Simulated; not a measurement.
SiNi₃:
```cif
data_Ni3Si
_chemical_formula_sum 'Si1 Ni3'
_space_group_name_H-M_alt 'P 1'
_space_group_IT_number 1
_cell_length_a 3.46435
_cell_length_b 3.46435
_cell_length_c 3.46435
_cell_angle_alpha 90.000
_cell_angle_beta 90.000
_cell_angle_gamma 90.000
loop_
_space_group_symop_operation_xyz
  'x, y, z'
loop_
_atom_site_label
_atom_site_type_symbol
_atom_site_fract_x
_atom_site_fract_y
_atom_site_fract_z
_atom_site_occupancy
Si1 Si 0.00000 0.00000 0.00000 1
Ni1 Ni 0.00000 0.50000 0.50000 1
Ni2 Ni 0.50000 0.00000 0.50000 1
Ni3 Ni 0.50000 0.50000 0.00000 1
```

Relaxed with r²SCAN.

**Question.** Decompose the optical modes at the zone centre into irreducible representations, and say which are infrared and Raman allowed.

**Answer.** Point group m-3m: Γ_opt = 2T1u + T2u. Infrared: T1u. Raman: none.

**Question.** Assign frequencies (DFPT, r²SCAN in a plane-wave PAW code).

**Answer.** T2u 210, T1u 241, T1u 338 cm⁻¹.

Space group Pm-3m (Cu3Au type). Symmetry was held in the r²SCAN relaxation; of distortions, only those at the zone centre were tested. The workflow began spin-polarised and lost its moments. As this level gives no gap, phonon frequencies hold no LO–TO term and depend on the k-mesh and smearing (Fermi–Dirac, 0.1 eV here).

Potentials: the later of the program's two PAW sets.
